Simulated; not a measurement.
B4C in space group R-3m (No. 166; B on 18h, B on 18h, C on 6c, C on 3b) under volume change, PBEsol (plane waves, PAW), shape and atoms relaxed at each volume.

```csv
V (Å³/atom),E − E(relaxed) (meV/atom),P (GPa),gap on the k-mesh (eV)
6.663,49.8,26.01,1.42
6.883,___,___,___
7.102,___,___,___
7.322,0.0,0.00,1.47
7.542,4.6,-6.54,1.49
7.761,17.5,-12.23,1.51
7.981,37.8,-17.18,1.52
```

### Question
Some entries are withheld; supply them.

### Answer

- 7.102, E − E(relaxed) (meV/atom): 5.0
- 7.102, P (GPa): 7.51
- 7.102, gap on the k-mesh (eV): 1.46
- 6.883, E − E(relaxed) (meV/atom): 21.1
- 6.883, P (GPa): 16.12
- 6.883, gap on the k-mesh (eV): 1.44

### Question
What does a third-order Birch–Murnaghan fit give for V₀, B₀ and B′?

### Answer
V₀ = 7.32 Å³/atom, B₀ = 233 GPa, B′ = 3.6.

### Question
How does the gap respond to pressure near equilibrium?

### Answer
dE_g/d ln V ≈ 0.6 eV, so dE_g/dP = −(dE_g/d ln V)/B₀ ≈ -2.4 meV/GPa (for the gap sampled on this mesh).

The workflow started from a Materials Project entry (that database holds measured and hypothetical structures alike); the Crystallography Open Database copy checked does not list it. Whether it is the stable phase at ambient conditions was not checked. The cell was relaxed with PBEsol under the symmetry of its start; phonons on a q-mesh show no instability.

Potentials: the earlier of the program's two PAW sets. The files were generated under PBE; for other functionals the program regenerates the frozen cores, and for LDA and PBEsol the local potential too.
